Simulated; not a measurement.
NiGe (CsCl type), relaxed and computed with several functionals (plane waves, PAW).

| functional | a (Å) | ΔH_f (eV/atom) | B₀ by P(V) fit (GPa) |
|---|---|---|---|
| r²SCAN | (withheld) | (withheld) | (withheld) |
| PBE | 2.977 | -0.06 | 132 |
| PBEsol | 2.929 | -0.12 | 154 |

Task: Complete the blanks.

Result: 
- r²SCAN, a (Å): 2.936
- r²SCAN, ΔH_f (eV/atom): 0.04
- r²SCAN, B₀ by P(V) fit (GPa): 151

Constructed cells (a structure type filled with these elements, in neither database checked): NiGe, CsCl type. Began spin-polarised and lost the moments: NiGe, CsCl type with r²SCAN; NiGe, CsCl type with PBE; NiGe, CsCl type with PBEsol. All cells were relaxed under the symmetry of their starts (and spin orders); stability against distortions was not tested throughout. Scalar-relativistic: spin–orbit coupling is off unless named, which matters more the heavier the elements.

Potentials: the earlier of the program's two PAW sets. The files were generated under PBE; for other functionals the program regenerates the frozen cores, and for LDA and PBEsol the local potential too.

The program is a plane-wave DFT code.

Formation energies count from the lowest solids of the elements computed at the same level, not from gases.
